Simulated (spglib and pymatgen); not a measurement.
```cif
data_Pt3Sc
_chemical_formula_sum 'Sc1 Pt3'
_space_group_name_H-M_alt 'Pm-3m'
_space_group_IT_number 221
_space_group_name_Hall '-P 4 2 3'
_cell_length_a 3.98424
_cell_length_b 3.98424
_cell_length_c 3.98424
_cell_angle_alpha 90.000
_cell_angle_beta 90.000
_cell_angle_gamma 90.000
loop_
_atom_site_label
_atom_site_type_symbol
_atom_site_symmetry_multiplicity
_atom_site_Wyckoff_symbol
_atom_site_fract_x
_atom_site_fract_y
_atom_site_fract_z
_atom_site_occupancy
Sc1 Sc 1 a 0.00000 0.00000 0.00000 1
Pt1 Pt 3 c 0.00000 0.50000 0.50000 1
```

Problem. How many optical modes are there at Γ, of which symmetry, and which show in IR and Raman spectra?

Solution. Point group m-3m, 4 atoms in the primitive cell, 12 modes. Γ = 3T1u + T2u. Acoustic: T1u. IR active: 2T1u. Raman active: none. Silent: T2u. (Labels as in phonopy's character tables, standard setting.)

The structure is the DFT-relaxed one (GGA, GGA+U or r2SCAN) of Materials Project entry mp-481. Worked out with spglib and pymatgen to 0.01 Å.
